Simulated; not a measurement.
A starting guess for MgTe:

```
CELL_PARAMETERS angstrom
      4.33711     0.00000     0.00000
     -2.16855     3.75605     0.00000
      0.00000     0.00000     6.04487
ATOMIC_POSITIONS crystal
  Mg 0.00000 0.00000 0.00000
  Mg 0.00000 0.00000 0.50000
  Te 0.33333 0.66667 0.25000
  Te 0.66667 0.33333 0.75000
```

Task: What pressure does PBEsol in a plane-wave PAW code find here?

Result: 2.9 GPa.

Task: Cell and atoms are relaxed under the start's symmetry. What changes?

Result: The volume grows by 4.7 % and the energy changes by -91 meV/atom; space group P6_3/mmc. Structure at the end of this first relaxation, on a coarse k-mesh:
```
CELL_PARAMETERS angstrom
      4.18145     0.00000     0.00000
     -2.09072     3.62124     0.00000
      0.00000     0.00000     6.80928
ATOMIC_POSITIONS crystal
  Mg 0.00000 0.00000 0.00000
  Mg 0.00000 0.00000 0.50000
  Te 0.33333 0.66667 0.25000
  Te 0.66667 0.33333 0.75000
```

A made-up cell: these elements were put on the sites of a structure type; the Crystallography Open Database copy checked does not list it. COD files the formula under space group No. 186. Its standing as an ambient phase is unchecked. The cell was relaxed with PBEsol (later HSE06) under the symmetry of its start; its stability against distortions is not shown here. Spin–orbit coupling is left out wherever it is not named.

Potentials: the later of the program's two PAW sets.
